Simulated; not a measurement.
A starting guess for Pt3W:

```
CELL_PARAMETERS angstrom
      3.88002     0.00000     0.00000
      0.00000     3.88002     0.00000
      0.00000     0.00000     3.88002
ATOMIC_POSITIONS crystal
  Pt 0.00000 0.50000 0.50000
  Pt 0.50000 0.50000 0.00000
  Pt 0.50000 0.00000 0.50000
  W  0.00000 0.00000 0.00000
```

Task: What pressure does plane-wave PAW PBE find here?

Result: 21.9 GPa.

Task: Cell and atoms are relaxed under the start's symmetry. What changes?

Result: The volume grows by 7.0 % and the energy changes by -65 meV/atom; space group Pm-3m. Structure at the end of this first relaxation, on a coarse k-mesh:
```
CELL_PARAMETERS angstrom
      3.96855     0.00000     0.00000
      0.00000     3.96855     0.00000
      0.00000     0.00000     3.96855
ATOMIC_POSITIONS crystal
  Pt 0.00000 0.50000 0.50000
  Pt 0.50000 0.50000 0.00000
  Pt 0.50000 0.00000 0.50000
  W  0.00000 0.00000 0.00000
```

The cell is a constructed one: a structure type filled with these elements; neither database checked (COD, Materials Project) lists it. Whether it is the stable phase at ambient conditions was not checked. Symmetry was held in the PBE relaxation; whether a distortion lowers the energy is not shown. No spin polarisation was allowed. Spin–orbit coupling is left out wherever it is not named.

Potentials: the earlier of the program's two PAW sets.
